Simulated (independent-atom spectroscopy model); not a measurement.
Calculated for a thin film: kinematic factor at the mean atomic weight, Rutherford cross section in the laboratory frame with L'Ecuyer screening, area = atoms × cross section. Energy loss, isotope splitting and nuclear resonances are left out, resolution is ideal, and atoms about as light as the ion give no peak. Conditions: 2.3 MeV ⁴He ions, scattering angle 120°.

Task: Which composition gives this spectrum?

```
energy (keV)  relative intensity
        1636                28.5
        1848                10.3
        2101               100.0
```

In this model the signal per atom, relative to the largest, is 0.0949 for the peak at 1636, 0.207 for the peak at 1848, 1.00 for the peak at 2101.

A. CsMn₄Cl₉
B. Cs₃MnCl₅
C. Cs₂MnCl₆
D. Cs₂MnCl₄

Result: C. Assignments: 1636 Cl, 1848 Mn, 2101 Cs. Intensity over signal per atom gives Cl 28.5/0.0949 ≈ 300, Mn 10.3/0.207 ≈ 50, Cs 100.0/1.00 ≈ 100, in the ratio 6 : 1 : 2.
